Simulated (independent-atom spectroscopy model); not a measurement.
## X-ray reflectivity of In / SiC

Simulated: specular X-ray reflectivity by Parratt recursion with Névot-Croce roughness and Henke factors; no beam divergence or background; θ is the grazing angle of incidence, not 2θ. Photon energy 6930.3 eV; layers from the top.

```
layer  density (g/cm³)  thickness (nm)  roughness of its top (nm)
   In             7.24            7.35                       0.93
  SiC             3.21       substrate                       0.39
```

```csv
θ (°),log₁₀ R
0.1,-0.03
0.15,-0.05
0.2,-0.07
0.25,-0.09
0.3,-0.16
0.35,-0.34
0.4,-0.50
0.45,-0.67
0.5,-0.88
0.55,-1.11
0.6,-1.39
0.65,-1.72
0.7,-2.11
0.75,-2.61
0.8,-3.21
0.85,-3.41
0.9,-3.13
0.95,-2.94
1,-2.87
1.05,-2.87
1.1,-2.93
1.15,-3.04
1.2,-3.20
1.25,-3.40
1.3,-3.68
1.35,-4.04
1.4,-4.56
1.45,-5.24
1.5,-5.05
1.55,-4.65
1.6,-4.43
1.65,-4.33
1.7,-4.30
1.75,-4.33
1.8,-4.39
1.85,-4.50
1.9,-4.63
1.95,-4.80
2,-4.97
2.05,-5.13
2.1,-5.25
2.15,-5.32
2.2,-5.33
2.25,-5.33
2.3,-5.33
2.35,-5.34
2.4,-5.38
2.45,-5.43
2.5,-5.49
2.55,-5.57
```

The reflectivity stays below one half from 0.35° on. Away from its ends the grid shows 2 minima deeper than 0.02 in log₁₀ R, and log₁₀ R is -5.6 at 2.55°.
